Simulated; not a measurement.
Input file for the program:

Input:
```yaml
crystal:
  lattice:
    - [2.8117928973, 1.6233893862, 4.6556556487]
    - [-2.8117928973, 1.6233893862, 4.6556556487]
    - [0.0, -3.2467787723, 4.6556556487]
  atoms:
    - { symbol: Sc, position: [0.5, 0.5, 0.5] }
    - { symbol: Sc, position: [0.0, 0.0, 0.0] }
    - { symbol: F, position: [0.7018174617, 0.25, 0.7981825383] }
    - { symbol: F, position: [0.2981825383, 0.75, 0.2018174617] }
    - { symbol: F, position: [0.7981825383, 0.7018174617, 0.25] }
    - { symbol: F, position: [0.2018174617, 0.2981825383, 0.75] }
    - { symbol: F, position: [0.25, 0.7981825383, 0.7018174617] }
    - { symbol: F, position: [0.75, 0.2018174617, 0.2981825383] }
kpoints:
  mp_grid: { grid: [6, 6, 6] }
  band_path:
    path:
      - [[0.0, 0.0, 0.0], [0.5, 0.5, 0.5], [0.7522759753, 0.2477240247, 0.5]]  # Γ-T-H_2
      - [[0.5, -0.2477240247, 0.2477240247], [0.5, 0.0, 0.0], [0.0, 0.0, 0.0], [0.3738620123, -0.3738620123, 0.0]]  # H_0-L-Γ-S_0
      - [[0.6261379877, 0.0, 0.3738620123], [0.5, 0.0, 0.5], [0.0, 0.0, 0.0]]  # S_2-F-Γ
      - [VBM, CBM]
    npoints: 16
hamiltonian:
  xc: r2scan
  pseudopotentials: { kind: paw }
scf:
  n_extra_bands: 16
  convergence: { dr2_threshold: 0.0000000001 }
  occupations: { method: fixed }
checkpoint: { write: static.run }
output:
  forces: true
  stress: true
  eigenvalues: true
  cutoff_correction: 700 eV
  dos:
    e_range: [-15.0, 12.0]
    de: 0.05
    nscf_kmesh: { grid: [9, 9, 9] }
    projected: { site_lists: { cell: [F, Sc] } }
```

Output (shortened):

```
Pseudopotential: Sc, paw, valence charge 11
Pseudopotential: F, paw, valence charge 7
Functional definition: r2SCAN
Crystal: 8 atoms, lattice volume = 127.508 Å³
Basis set: ecut = 500 eV, 3215 PW (Γ), exchange–correlation on 180×180×180 points (64 copies of the dense FFT grid, shifted against one another)
Bands: 48, of which v1, the nominal top of the filled ones, is band 32 counted from 1 (31 counted from 0)
Symmetry: 12 space group operations
Space group: R-3c (ITA 167), of the structure as read, at distance tolerance 5.0e-5 Å
k-points: 32 of 216
SCF iter   1: F=—  HF=-9156.328719 eV  |F-HF|=—  |Δ(HF+E_count)|=         —  Δρ=1.32e-2  dr2=2.22e-1  dr2_τ=2.38e-1  ethr=1.77e-3  ⟨swp⟩=4.1  Hψ=5278  notcnv=0  defer=302
preconditioner: auto → Resta (q_TF=auto, 2.432 Å⁻¹)
SCF iter   2: F=—  HF=-9156.407660 eV  |F-HF|=—  |Δ(HF+E_count)|=   7.89e-2  Δρ=5.49e-3  dr2=1.20e-2  dr2_τ=5.67e-3  ethr=3.47e-4  ⟨swp⟩=2.0  Hψ=2652  notcnv=0  defer=343
SCF iter   3: F=—  HF=-9156.406134 eV  |F-HF|=—  |Δ(HF+E_count)|=   1.53e-3  Δρ=2.01e-3  dr2=2.72e-3  dr2_τ=4.64e-4  ethr=1.87e-5  ⟨swp⟩=3.0  Hψ=2279  notcnv=0  defer=443
SCF iter   4: F=—  HF=-9156.405769 eV  |F-HF|=—  |Δ(HF+E_count)|=   3.65e-4  Δρ=3.52e-4  dr2=6.24e-5  dr2_τ=2.13e-5  ethr=4.26e-6  ⟨swp⟩=2.0  Hψ=2278  notcnv=0  defer=444
SCF iter   5: F=—  HF=-9156.405806 eV  |F-HF|=—  |Δ(HF+E_count)|=   3.68e-5  Δρ=4.06e-5  dr2=1.80e-6  dr2_τ=2.75e-7  ethr=9.75e-8  ⟨swp⟩=2.0  Hψ=2340  notcnv=0  defer=443
SCF iter   6: F=—  HF=-9156.405915 eV  |F-HF|=—  |Δ(HF+E_count)|=   1.09e-4  Δρ=1.09e-5  dr2=1.69e-7  dr2_τ=1.20e-8  ethr=2.82e-9  ⟨swp⟩=2.0  Hψ=2231  notcnv=0  defer=286
SCF iter   7: F=—  HF=-9156.405915 eV  |F-HF|=—  |Δ(HF+E_count)|=   2.20e-7  Δρ=1.57e-6  dr2=4.87e-9  dr2_τ=1.62e-10  ethr=2.64e-10  ⟨swp⟩=2.6  Hψ=2327  notcnv=0  defer=286
SCF iter   8: F=-9156.405915 eV  HF=-9156.405915 eV  |F-HF|=1.24e-10  |Δ(HF+E_count)|=   2.02e-8  Δρ=2.08e-7  dr2=4.72e-11  dr2_τ=4.05e-12  ethr=1.00e-12  ⟨swp⟩=10.3  Hψ=8560  notcnv=0
SCF 1 converged in 8 iterations: F = -9156.405915 eV  dr2 = 4.72e-11
NSCF: frozen V_eff on 32 k-points
NSCF: frozen V_eff on 32 k-points
NSCF: frozen V_eff on 32 k-points
NSCF: frozen V_eff on 32 k-points
NSCF: frozen V_eff on 15 k-points
NSCF: frozen V_eff on 3 k-points
NSCF: frozen V_eff on 13 k-points
NSCF: frozen V_eff on 8 k-points
NSCF: frozen V_eff on 132 k-points
NSCF: frozen V_eff on 85 k-points
SCF converged after 8 iterations
Free energy (F): -9156.405915 eV
Harris-Foulkes:  -9156.405915 eV  (|F-HF|=1.24e-10)
Internal energy: -9156.405915 eV  (E = F + TS)
E sigma→0 (E₀):  -9156.405915 eV
Estimated correction to a cutoff of 700 eV: -0.048169 eV
Fermi energy:    -0.724914 eV
--- Per-component energies (eV) ---
  E_band       = -836.257632
  E_kinetic    = 1773.165245
  E_local      = -6613.073066  (includes V_loc(G=0)·N_el)
  E_nonlocal   = 587.327257
  E_hartree    = 2492.245828
  E_xc         = -679.537217
  E_vxc        = -986.825373  (∫ρ·V_xc dr)
  E_paw        = -3142.363355  (= ΣΔE_a)
  E_vpaw       = -652.575959  (= ΣTr[D̂ρ^β])
  E_aug_tail   = 0.006089  (compensation charges beyond the density's cutoff)
  E_vtau       = 71.226949  (kinetic-family band-sum trace: ∫τ·v_τ [+ j·A + Jᵃ·Aᵃ] dr)
  E_ewald      = -3573.511364
  E_core_change = -0.665333  (= ΣΔE_core)
  E_smearing   =  0.000000  (= −TS)
  E_closure    = 0.000000  (closes the sum)
  Σ components = -9156.405915   (vs F -9156.405915, Δ=0.00e0)
  [band-id]    e_kinetic+e_local+e_nonlocal+2·e_hartree+e_vxc+e_vpaw+e_augmentation_tail+e_vtau = -836.257202   (vs E_band -836.257632, Δ=4.30e-4)
--- Forces (eV/Å), atoms counted from 1 ---
  atom   1  Sc     0.00000000     0.00000000     0.00000000
  atom   2  Sc     0.00000000     0.00000000     0.00000000
  atom   3  F      0.00009473     0.00016408     0.00000000
  atom   4  F     -0.00009473    -0.00016408     0.00000000
  atom   5  F     -0.00018946     0.00000000     0.00000000
  atom   6  F      0.00018946     0.00000000     0.00000000
  atom   7  F      0.00009473    -0.00016408     0.00000000
  atom   8  F     -0.00009473     0.00016408     0.00000000
  max |Σ_I F_I| component: 1.22e-19 eV/Å
--- Stress (GPa, compression-positive) ---
       -0.010225       0.000000       0.000000
        0.000000      -0.010225       0.000000
        0.000000       0.000000      -0.004752
  P = ⅓ Tr σ = -0.0084 GPa (-0.084 kbar)
--- Band table (eV; the first three rows and the last of 32) ---
  k-point 0: bands = ["-48.3495", "-48.3351", "-26.4741", "-26.4731", "-26.4731", "-26.0051", "-26.0051", "-26.0023", "-21.8442", "-21.5945", "-21.5945", "-20.7708", "-20.7707", "-20.7707", "-3.6383", "-3.5733", "-3.5733", "-2.8588", "-2.8567", "-2.8567", …
  k-point 1: bands = ["-48.3485", "-48.3360", "-26.4468", "-26.4461", "-26.4455", "-26.0427", "-26.0411", "-26.0388", "-21.7679", "-21.5358", "-21.5357", "-20.8398", "-20.8233", "-20.8232", "-3.5392", "-3.4794", "-3.4786", "-2.7970", "-2.7752", "-2.7736", …
  k-point 2: bands = ["-48.3459", "-48.3387", "-26.3715", "-26.3680", "-26.3680", "-26.1398", "-26.1355", "-26.1338", "-21.5639", "-21.3786", "-21.3783", "-21.0297", "-20.9682", "-20.9681", "-3.2771", "-3.2259", "-3.2212", "-2.6679", "-2.6425", "-2.5886", …
  k-point 31: bands = ["-48.3422", "-48.3422", "-26.2602", "-26.2602", "-26.2558", "-26.2558", "-26.2558", "-26.2558", "-21.2940", "-21.2940", "-21.1701", "-21.1701", "-21.1701", "-21.1701", "-2.9195", "-2.9195", "-2.8958", "-2.8958", "-2.8958", "-2.8958", …
```

Cost: very roughly 80 core-seconds on shared cores.

The first step of the workflow began from a Materials Project structure, measured or hypothetical; the Crystallography Open Database copy checked does not list it. COD files the formula under space group No. 155, 191, 194, 221, so this cell is another polymorph or a model. Its standing as an ambient phase is unchecked. The r²SCAN relaxation kept the symmetry of its start; phonons on a q-mesh show no instability. The run is not spin-polarised.

Potentials: the later of the program's two PAW sets.

The program is a plane-wave DFT code.
